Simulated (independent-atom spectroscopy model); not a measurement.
**X-ray fluorescence of Sr₂Zn₃As₂O₂**

Material: Sr₂Zn₃As₂O₂, density 5.629 g/cm³ (from a DFT-relaxed cell). Calculated with the Sherman equation for a thick sample under monochromatic light: primary fluorescence only, ideal detector. Only a fixed set of main lines is modelled (Kα, Kβ; from Sc Lℓ, Lη, Lα, Lβ1-4,6,15, Lγ1-3; from Gd Mα and Mβ, which are rough), and Siegbahn partners within 80 eV are merged at their weighted mean. Lines under 1 keV or 0.3 % are left out.

Input settings:

```yaml
task: "xrf"
elements: ["Sr", "Zn", "As", "O"]
counts: [2, 3, 2, 2]
density: 5.629   # g/cm^3
photon_energy: 40.0   # keV
incidence_angle: 60   # deg
take_off_angle: 40   # deg
```

Conditions: 40 keV photons, incidence 60°, take-off 40° from the surface.

```
energy (keV)  assignment  relative intensity  depth (μm)
       8.631    Zn Kα1,2                49.9          17
       9.572    Zn Kβ1,3                 8.8          21
      10.532    As Kα1,2                36.8          11
      11.724    As Kβ1,3                 7.0          14
      14.142    Sr Kα1,2               100.0          15
      15.832    Sr Kβ1,3                20.9          19
      16.085      Sr Kβ2                 2.8          20
```

The depth is the 1/e sampling depth of each line in this geometry.

Question: How do the shares of the listed intensity compare with the atomic fractions?

Answer: Sr: 54.7 % of the intensity, 22.2 % of the atoms; Zn: 26.0 % of the intensity, 33.3 % of the atoms; As: 19.4 % of the intensity, 22.2 % of the atoms. Excitation, fluorescence yield and absorption in the matrix differ from line to line. No peak is listed for O (not excited, outside the range or under the cut).
